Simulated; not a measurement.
Relaxed Ta2O5 (space group Pmmm):

```
CELL_PARAMETERS angstrom
      3.64920     0.00000     0.00000
      0.00000     7.67423     0.00000
      0.00000     0.00000     6.36506
ATOMIC_POSITIONS crystal
  Ta 0.50000 0.00000 0.50000
  Ta 0.50000 0.50000 0.50000
  Ta 0.00000 0.00000 0.00000
  Ta 0.00000 0.50000 0.00000
  O  0.50000 0.25000 0.50000
  O  0.50000 0.75000 0.50000
  O  0.00000 0.00000 0.67905
  O  0.00000 0.50000 0.67905
  O  0.00000 0.00000 0.32095
  O  0.00000 0.50000 0.32095
  O  0.00000 0.25000 0.00000
  O  0.00000 0.75000 0.00000
  O  0.50000 0.00000 0.00000
  O  0.50000 0.50000 0.00000
```

The atoms are displaced by Q × the pattern below (from a DFPT mode at Y = (0.0, 0.5, 0.0), largest move 1; Q in Å), at fixed cell. (q is in reciprocal vectors of the primitive cell; the cell shown is doubled to hold the pattern.)

```tsv
atom	x	y	z
Ta1	0.000	0.000	0.056
Ta2	0.000	0.000	-0.056
Ta3	0.000	0.000	0.059
Ta4	0.000	0.000	-0.059
O7	0.000	0.000	-0.164
O8	0.000	0.000	0.164
O9	0.000	0.000	-0.164
O10	0.000	0.000	0.164
O13	0.000	0.000	-1.000
O14	0.000	0.000	1.000
```

Atoms not listed stay in place.

These are LDA (plane waves to 420 eV, PAW, scalar-relativistic) values and carry that method's errors. k mesh 9×5×5 (Γ-centred), Fermi-Dirac smearing 0.05 eV. The energy includes the smearing's −TS. Spin-orbit coupling is left out, though Ta is heavy. Ta2O5 is run without spin polarisation. Ta2O5 was relaxed with its symmetry unable to fall. This structure of Ta2O5 comes from the Materials Project and wasn't matched to a measured cell, so whether it has been observed is unchecked. ΔE is measured from the undisplaced structure.

```tsv
Q (Å)	ΔE (meV/cell)
-0.660	-1230
-0.550	-1169
-0.440	-991
-0.330	withheld
-0.220	-411
-0.110	-125
0.000	0
0.110	-125
0.220	-411
0.330	withheld
0.440	-991
0.550	-1169
0.660	-1230
```

Task: Fit an even polynomial form (powers 2, 4, 6) to the given rows and predict ΔE at Q = -0.330.

Result: Least squares on the 11 given rows: ΔE = (-9218)·Q² + (25200)·Q⁴ + (-24190)·Q⁶, in meV/cell with Q in Å; root-mean-square residual 17.3 meV/cell. At -0.330 the fit gives -736 meV/cell; the calculation gives -726 meV/cell, so the interpolation is off by -10 (-1.4 %). The quadratic term alone would give -1004 meV/cell: it is negative, as the undisplaced cell is unstable along this move.

(For displaced atoms, the force is minus the slope of the energy, and its curvature is a force constant, which sets phonon frequencies.)
